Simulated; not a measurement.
VN:
```
VN
1.0
    0.00000     2.02136     2.02136
    2.02136     0.00000     2.02136
    2.02136     2.02136     0.00000
V N
1 1
Cartesian
  0.00000   0.00000   0.00000
  2.02136   2.02136   2.02136
```

Relaxed with LDA. Special points in fractions of this cell's reciprocal vectors: Γ (0.000, 0.000, 0.000); X (0.500, 0.000, 0.500); U (0.625, 0.250, 0.625); K (0.375, 0.375, 0.750); L (0.500, 0.500, 0.500); W (0.500, 0.250, 0.750).

Task: List the band energies nearest the Fermi level at these points for LDA (plane waves, PAW).

Result: In eV from the Fermi level; about four levels below and three above (degenerate sets whole), none deeper than 8.9 eV; … stands for higher levels left out; points with the same levels are listed once.

| k | below | above |
|---|---|---|
| Γ | -2.30 -2.30 -2.30 -1.68 -1.68 -1.68 -0.54 -0.54 | … |
| X | -6.85 -4.18 -3.76 -3.76 | 0.54 1.37 1.37 |
| U | -6.84 -6.74 -5.30 -1.26 | 0.97 1.46 3.00 |
| L | -6.48 -6.48 | 0.68 0.68 1.64 |
| W | -6.48 -6.48 -6.29 | 0.16 0.16 1.38 |

Space group Fm-3m (rock salt). The cell was relaxed with LDA under the symmetry of its start. No spin polarisation was allowed.

Potentials: the earlier of the program's two PAW sets. The files were generated under PBE; for other functionals the program regenerates the frozen cores, and for LDA and PBEsol the local potential too.
